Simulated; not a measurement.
Relaxed-ion elastic tensor of K2PdF6 in space group P-3m1 (No. 164; K on 2d, Pd on 1a, F on 6i) in GPa (Voigt order), PBEsol in a plane-wave PAW code; density 3.74 g/cm³, 14.72 Å³ per atom.

```json
[
 {"": "1", "1": "55.4", "2": "18.9", "3": "13.6", "4": "4.1", "5": "0.0", "6": "0.0"},
 {"": "2", "1": "18.9", "2": "55.4", "3": "13.6", "4": "-4.1", "5": "0.0", "6": "0.0"},
 {"": "3", "1": "13.6", "2": "13.6", "3": "35.8", "4": "0.0", "5": "0.0", "6": "0.0"},
 {"": "4", "1": "4.1", "2": "-4.1", "3": "0.0", "4": "6.2", "5": "0.0", "6": "0.0"},
 {"": "5", "1": "0.0", "2": "0.0", "3": "0.0", "4": "0.0", "5": "6.2", "6": "4.1"},
 {"": "6", "1": "0.0", "2": "0.0", "3": "0.0", "4": "0.0", "5": "4.1", "6": "18.3"}
]
```

Question: Is the crystal mechanically stable?

Answer: Yes: the smallest eigenvalue of C is 4.9 GPa.

Question: Work out the Voigt, Reuss and Hill averages.

Answer: K_V = 26.6, K_R = 25.1, K_H = 25.8; G_V = 12.8, G_R = 8.6, G_H = 10.7 GPa.

Question: Give Young's modulus, Poisson's ratio, Pugh's ratio and the universal anisotropy index.

Answer: E = 9KG/(3K + G) = 28.3 GPa; ν = 0.32; K/G = 2.41 (ductile by the Pugh limit of 1.75); A_U = 5G_V/G_R + K_V/K_R − 6 = 2.50.

Question: Estimate the sound speeds and the Debye temperature.

Answer: v_l = √((K + 4G/3)/ρ) = 3270 m/s, v_t = √(G/ρ) = 1690 m/s, mean 1900 m/s; Θ = (h/k)(3n/4πV)^(1/3) v_m = 230 K.

Question: Solve the Christoffel equation for the three sound speeds along x, y, z.

Answer: Eigenvalues of C_ijkl n_j n_l equal ρv². In km/s, slowest first: x 1.14, 2.29, 3.85; y 1.25, 2.21, 3.86; z 1.29, 1.29, 3.09.

Question: How much does each axis shrink under pressure?

Answer: Linear compressibilities β_i = Σ_j S_ij (j = 1 to 3): x 9.7, y 9.7, z 21 per TPa.

The workflow started from a Materials Project entry (that database holds measured and hypothetical structures alike); the Crystallography Open Database files this formula in space group No. 164, but the cells were not matched. Whether it is the stable phase at ambient conditions was not checked. The cell was relaxed with PBEsol under the symmetry of its start; of distortions, only those at the zone centre were tested. No spin polarisation was allowed.

Potentials: the later of the program's two PAW sets.
